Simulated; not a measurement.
Unnamed-code input:

Unnamed-code input:
```yaml
crystal:
  lattice:
    - [0.0, 4.1531, 4.5712]
    - [2.4487, 0.0, 4.5712]
    - [2.4487, 4.1531, 0.0]
  atoms:
    - { symbol: Ga, position: [0.07906, 0.42094, 0.07906] }
    - { symbol: Ga, position: [0.42094, 0.07906, 0.42094] }
    - { symbol: Ga, position: [0.17094, 0.82906, 0.17094] }
    - { symbol: Ga, position: [0.82906, 0.17094, 0.82906] }
    - { symbol: W, position: [0.75, 0.75, 0.75] }
    - { symbol: W, position: [0.5, 0.5, 0.5] }
kpoints:
  mp_grid: { grid: [9, 9, 9] }
hamiltonian:
  xc: r2scan
  pseudopotentials: { kind: paw }
scf:
  occupations: { method: gaussian, width: 0.1 }
relax:
  f_tol: 0.02
  max_steps: 150
  cell: {}
output: { eigenvalues: true }
```

Output (shortened):

```
Relaxation: its limit of steps is 150 (relax.max_steps)
Pseudopotentials: kind: paw
Pseudopotential: Ga, paw, valence charge 13
Pseudopotential: W, paw, valence charge 14
Functional definition: r2SCAN
Crystal: 6 atoms, lattice volume = 92.975 Å³
Basis set: ecut = 500 eV, 2363 PW (Γ), exchange–correlation on 192×160×144 points (64 copies of the dense FFT grid, shifted against one another)
Bands: 48, of which v1, the nominal top of the filled ones, is band 40 counted from 1 (39 counted from 0)
Symmetry: 8 space group operations
Space group: Fddd (ITA 70), of the structure as read, at distance tolerance 4.5e-5 Å
k-points: 125 of 729
PAW frozen core: Ga, regenerated for the run's functional
PAW frozen core: W, regenerated for the run's functional
Initial wavefunctions: pseudopotential atomic-orbital guess
Eigensolver: davidson
Functional: x = r2scan, c = r2scan; τ floored in thin density (d = 2e-4 eV/Å³)
all-band conjugate gradients solve this SCF's bands
SCF 1 converged in 8 iterations: F = -35954.980174 eV  dr2 = 3.06e-8
relax step   1: F+E_penalty+E_count = -35954.98017352 eV  Δ(F+E_penalty+E_count) = +0.000e0 eV  max|allowed force component| = 3.439e-1 eV/Å  Δτ_max = 0.0000 Å  P = -4.833 GPa  Ω = 92.975 Å³  (8 SCF iters, dr2 threshold 1.00e-7 eV, accepted)
density extrapolation: transplant  |δρ|_rms = 4.497e-2 e/Å³  SAD shift = 2.526e-1 e/Å³
Crystal: 6 atoms, lattice volume = 89.611 Å³
Basis set: ecut = 500 eV, 2245 PW (Γ), exchange–correlation on 192×160×144 points (64 copies of the dense FFT grid, shifted against one another)
Initial density: handed on by an earlier stage of this run
Initial wavefunctions: those handed on with the density
SCF 2 converged in 7 iterations: F = -35955.227544 eV  dr2 = 1.64e-7
relax step   2: F+E_penalty+E_count = -35955.22754394 eV  Δ(F+E_penalty+E_count) = -2.474e-1 eV  max|allowed force component| = 1.194e-1 eV/Å  Δτ_max = 0.0282 Å  P = +2.263 GPa  Ω = 89.611 Å³  energy of the carried Pulay correction = +1.899e-3 eV  (7 SCF …
density extrapolation: transplant  |δρ|_rms = 4.556e-2 e/Å³  SAD shift = 8.779e-2 e/Å³
Crystal: 6 atoms, lattice volume = 91.103 Å³
Basis set: ecut = 500 eV, 2289 PW (Γ), exchange–correlation on 192×160×144 points (64 copies of the dense FFT grid, shifted against one another)
SCF 3 converged in 6 iterations: F = -35955.235588 eV  dr2 = 2.50e-7
relax step   3: F+E_penalty+E_count = -35955.23558775 eV  Δ(F+E_penalty+E_count) = -8.044e-3 eV  max|allowed force component| = 1.262e-2 eV/Å  Δτ_max = 0.0100 Å  P = -0.972 GPa  Ω = 91.103 Å³  energy of the carried Pulay correction = +1.049e-3 eV  (6 SCF …
density extrapolation: transplant  |δρ|_rms = 4.541e-2 e/Å³  SAD shift = 1.213e-2 e/Å³
Crystal: 6 atoms, lattice volume = 90.648 Å³
Basis set: ecut = 500 eV, 2281 PW (Γ), exchange–correlation on 192×160×144 points (64 copies of the dense FFT grid, shifted against one another)
SCF 4 converged in 4 iterations: F = -35955.238575 eV  dr2 = 1.92e-7
relax step   4: F+E_penalty+E_count = -35955.23857484 eV  Δ(F+E_penalty+E_count) = -2.987e-3 eV  max|allowed force component| = 1.905e-2 eV/Å  Δτ_max = 0.0004 Å  P = -0.112 GPa  Ω = 90.648 Å³  energy of the carried Pulay correction = +1.306e-3 eV  (4 SCF …
density extrapolation: transplant  |δρ|_rms = 4.545e-2 e/Å³  SAD shift = 1.387e-2 e/Å³
Crystal: 6 atoms, lattice volume = 90.566 Å³
SCF 5 converged in 6 iterations: F = -35955.238732 eV  dr2 = 3.17e-9
relax step   5: F+E_penalty+E_count = -35955.23873199 eV  Δ(F+E_penalty+E_count) = -1.571e-4 eV  max|allowed force component| = 7.339e-3 eV/Å  Δτ_max = 0.0017 Å  P = +0.031 GPa  Ω = 90.566 Å³  energy of the carried Pulay correction = +1.353e-3 eV  (6 SCF …
density extrapolation: transplant  |δρ|_rms = 4.547e-2 e/Å³  SAD shift = 7.134e-3 e/Å³
Crystal: 6 atoms, lattice volume = 90.572 Å³
SCF 6 converged in 6 iterations: F = -35955.238744 eV  dr2 = 1.41e-9
relax step   6: F+E_penalty+E_count = -35955.23874374 eV  Δ(F+E_penalty+E_count) = -1.175e-5 eV  max|allowed force component| = 3.445e-4 eV/Å  Δτ_max = 0.0009 Å  P = +0.007 GPa  Ω = 90.572 Å³  energy of the carried Pulay correction = +1.350e-3 eV  (6 SCF …
Crystal: 6 atoms, lattice volume = 90.572 Å³
Basis set: ecut = 500 eV, 2281 PW (Γ), exchange–correlation on 180×160×144 points (64 copies of the dense FFT grid, shifted against one another)
Initial wavefunctions: pseudopotential atomic-orbital guess (no wavefunctions were taken with the density)
SCF 7 converged in 7 iterations: F = -35955.237631 eV  dr2 = 7.30e-12
relax step   7: F+E_penalty+E_count = -35955.23763120 eV  Δ(F+E_penalty+E_count) = +1.113e-3 eV  max|allowed force component| = 2.857e-4 eV/Å  Δτ_max = 0.0000 Å  P = -0.001 GPa  Ω = 90.572 Å³  stress off target by 1.68e-2 GPa  SCF on the basis re-selected at …
SCF converged after 7 iterations
Free energy (F): -35955.237631 eV
Harris-Foulkes:  -35955.237631 eV  (|F-HF|=7.28e-12)
Internal energy: -35955.227871 eV  (E = F + TS)
E sigma→0 (E₀):  -35955.232751 eV
Entropy (-TS):   -0.009760 eV (-1.627 meV/atom)
Fermi energy:    15.672474 eV
--- Per-component energies (eV) ---
  E_band       = -191.240774
  E_kinetic    = 1367.152073
  E_local      = -7646.814086  (includes V_loc(G=0)·N_el)
  E_nonlocal   = 1706.251145
  E_hartree    = 3530.455786
  E_xc         = -751.129416
  E_vxc        = -763.998700  (∫ρ·V_xc dr)
  E_paw        = -25195.464546  (= ΣΔE_a)
  E_vpaw       = -1954.969096  (= ΣTr[D̂ρ^β])
  E_aug_tail   = -0.000244  (compensation charges beyond the density's cutoff)
  E_vtau       = 40.226550  (kinetic-family band-sum trace: ∫τ·v_τ [+ j·A + Jᵃ·Aᵃ] dr)
  E_ewald      = -8961.890407
  E_core_change = -3.788177  (= ΣΔE_core)
  E_smearing   = -0.009760  (= −TS)
  E_closure    =  0.000000  (closes the sum)
  Σ components = -35955.237631   (vs F -35955.237631, Δ=0.00e0)
--- Forces (eV/Å), atoms counted from 1 ---
  atom   1  Ga     0.00000000     0.00028571     0.00000000
  atom   2  Ga     0.00000000    -0.00028571     0.00000000
  atom   3  Ga     0.00000000    -0.00028571     0.00000000
  atom   4  Ga     0.00000000     0.00028571     0.00000000
  atom   5  W      0.00000000     0.00000000     0.00000000
  atom   6  W      0.00000000     0.00000000     0.00000000
  max |Σ_I F_I| component: 0.00e0 eV/Å
--- Stress (GPa, compression-positive) ---
        0.016785       0.000000       0.000000
        0.000000      -0.008798       0.000000
        0.000000       0.000000      -0.010889
  P = ⅓ Tr σ = -0.0010 GPa (-0.010 kbar)
  The stress holds the Pulay correction. Without it, at fixed plane waves, as pw.x and ABINIT print it: P = -0.0928 GPa
  The stress includes an estimate of the error left by incomplete SCF convergence (largest component  0.0000 GPa …
--- Band table (eV; the first three rows and the last of 125) ---
  k-point 0: bands = ["-59.7895", "-59.7767", "-23.4995", "-23.4764", "-23.3647", "-23.3626", "-23.3551", "-23.3435", "0.7586", "0.7923", "0.8257", "0.8918", "0.9449", "0.9691", "1.0009", "1.0291", "1.0408", "1.0549", "1.0698", "1.0742", "1.0929", "1.1047", …
  k-point 1: bands = ["-59.7892", "-59.7770", "-23.4987", "-23.4757", "-23.3757", "-23.3585", "-23.3510", "-23.3433", "0.7583", "0.8033", "0.8111", "0.9154", "0.9320", "0.9557", "0.9941", "1.0178", "1.0336", "1.0482", "1.0545", "1.0859", "1.0952", "1.0994", …
  k-point 2: bands = ["-59.7884", "-59.7778", "-23.4978", "-23.4719", "-23.3918", "-23.3556", "-23.3469", "-23.3419", "0.7599", "0.7971", "0.8335", "0.8939", "0.9209", "0.9428", "0.9768", "0.9932", "1.0256", "1.0410", "1.0618", "1.0898", "1.1034", "1.1130", …
  k-point 124: bands = ["-59.7833", "-59.7829", "-23.4548", "-23.4467", "-23.4294", "-23.4206", "-23.3306", "-23.3298", "0.7706", "0.7766", "0.8987", "0.9008", "0.9547", "0.9626", "0.9872", "0.9968", "1.0209", "1.0362", "1.0662", "1.0767", "1.0799", "1.0894", …
  band table: 48 of 48 bands, residual norms ≤ 1.0e-3 eV
--- Relaxed structure (6 steps of the walk, 6 accepted, 1 SCFs on fresh bases) ---
  F+E_penalty+E_count = -35955.23763120 eV   max|allowed force component| = 2.857e-4 eV/Å   (the final SCF, on the basis selected at the relaxed cell)
to start a new deck from the relaxed geometry:
  cell:  # Å, volume = 90.5717 Å³
    - [0.0, 4.175656862518167, 4.36499598434135]
    - [2.484585215557618, 0.0, 4.36499598434135]
    - [2.484585215557618, 4.175656862518167, 0.0]
  atoms:
    - { symbol: Ga, position: [0.08402244133560677, 0.41597755866439334, 0.08402244133560666] }
    - { symbol: Ga, position: [0.4159775586643933, 0.08402244133560682, 0.4159775586643932] }
    - { symbol: Ga, position: [0.16597755866439345, 0.8340224413356068, 0.16597755866439323] }
    - { symbol: Ga, position: [0.8340224413356069, 0.16597755866439334, 0.8340224413356067] }
    - { symbol: W, position: [0.7500000000000001, 0.7500000000000001, 0.7499999999999999] }
    - { symbol: W, position: [0.5000000000000001, 0.5000000000000001, 0.4999999999999999] }
```

Cost: around 7 core-minutes (rough) on shared cores.

The start of the workflow was typed in or built on a structure type; neither database checked (COD, Materials Project) lists it. Its standing as an ambient phase is unchecked. Symmetry was held in the r²SCAN relaxation; whether a distortion lowers the energy is not shown. No spin polarisation was allowed. Scalar-relativistic: spin–orbit coupling is off unless named, which matters more the heavier the elements.

Potentials: the later of the program's two PAW sets.

The unnamed code is a plane-wave DFT program.
